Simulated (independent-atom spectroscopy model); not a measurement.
## Ion backscattering of CsHg

Material: CsHg, density 5.677 g/cm³ (from a DFT-relaxed cell). Simulated ion backscattering from a thin film (Rutherford cross sections with L'Ecuyer screening, mean atomic weights, no energy loss or resonances); ideal resolution, and atoms about as light as the ion give no peak.

Conditions: 1 MeV ⁴He ions, scattering angle 165°.

```csv
energy (keV),assignment,relative intensity,kinematic factor,cross section (b/sr)
888,Cs,47.9,0.8883,15.9
925,Hg,100.0,0.9245,33.1
```

Problem. How do the shares of the listed intensity compare with the atomic fractions?

Solution. Hg: 67.6 % of the intensity, 50.0 % of the atoms; Cs: 32.4 % of the intensity, 50.0 % of the atoms. The Rutherford cross section grows roughly as Z².
